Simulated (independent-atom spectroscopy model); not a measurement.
X-ray reflectivity of Rh / Si

Simulated: specular X-ray reflectivity by Parratt recursion with Névot-Croce roughness and Henke factors; no beam divergence or background; θ is the grazing angle of incidence, not 2θ. Photon energy 8047.8 eV; layers from the top.

```
layer  density (g/cm³)  thickness (nm)  roughness of its top (nm)
   Rh            10.95            2.67                       0.63
   Si             2.33       substrate                       0.82
```

(θ (°), log₁₀ R): (0.100, -0.02), (0.150, -0.03), (0.200, -0.06), (0.250, -0.30), (0.300, -0.49), (0.350, -0.65), (0.400, -0.79), (0.450, -0.92), (0.500, -1.06), (0.550, -1.18), (0.600, -1.31), (0.650, -1.44), (0.700, -1.57), (0.750, -1.70), (0.800, -1.84), (0.850, -1.98), (0.900, -2.12), (0.950, -2.26), (1.000, -2.41), (1.050, -2.56), (1.100, -2.72), (1.150, -2.89), (1.200, -3.06), (1.250, -3.24), (1.300, -3.42), (1.350, -3.61), (1.400, -3.81), (1.450, -4.01), (1.500, -4.20), (1.550, -4.39), (1.600, -4.56), (1.650, -4.71), (1.700, -4.83), (1.750, -4.91), (1.800, -4.98), (1.850, -5.04), (1.900, -5.09), (1.950, -5.15), (2.000, -5.21), (2.050, -5.28), (2.100, -5.36), (2.150, -5.44), (2.200, -5.53), (2.250, -5.63), (2.300, -5.73), (2.350, -5.84), (2.400, -5.96), (2.450, -6.08), (2.500, -6.20), (2.550, -6.33)

The reflectivity stays below one half from 0.3° on. Away from its ends the grid shows no minima deeper than 0.02 in log₁₀ R, and log₁₀ R is -6.3 at 2.55°.
